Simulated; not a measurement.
AgI:
```yaml
crystal:
  lattice:
    - [0.00000, 2.99274, 2.99274]
    - [2.99274, 0.00000, 2.99274]
    - [2.99274, 2.99274, 0.00000]
  atoms:
    - { symbol: Ag, position: [0.00000, 0.00000, 0.00000] }
    - { symbol: I, position: [0.50000, 0.50000, 0.50000] }
```

Relaxed with PBEsol.

Q: Give the optical modes at the zone centre with their infrared activity from DFPT, plane-wave PAW PBEsol.

A: Transverse frequencies, without the LO–TO term; a row sums one degenerate level.

| ω (cm⁻¹) | degeneracy | IR ((D/Å)²/amu) | activity | symmetry |
|---|---|---|---|---|
| 67 | 3 | 3.24 | IR | T1u |

Q: How high does the top mode go among those that the LO–TO term moves?

A: 98 cm⁻¹ for q along x.

Space group Fm-3m (rock salt). This is a known high-pressure phase of the composition, computed here at zero pressure and temperature. The cell was relaxed with PBEsol under the symmetry of its start; phonons on a q-mesh show weakly imaginary modes. No spin polarisation was allowed. Scalar-relativistic: spin–orbit coupling is off unless named, which matters more the heavier the elements.

Potentials: the earlier of the program's two PAW sets. The files were generated under PBE; for other functionals the program regenerates the frozen cores, and for LDA and PBEsol the local potential too.
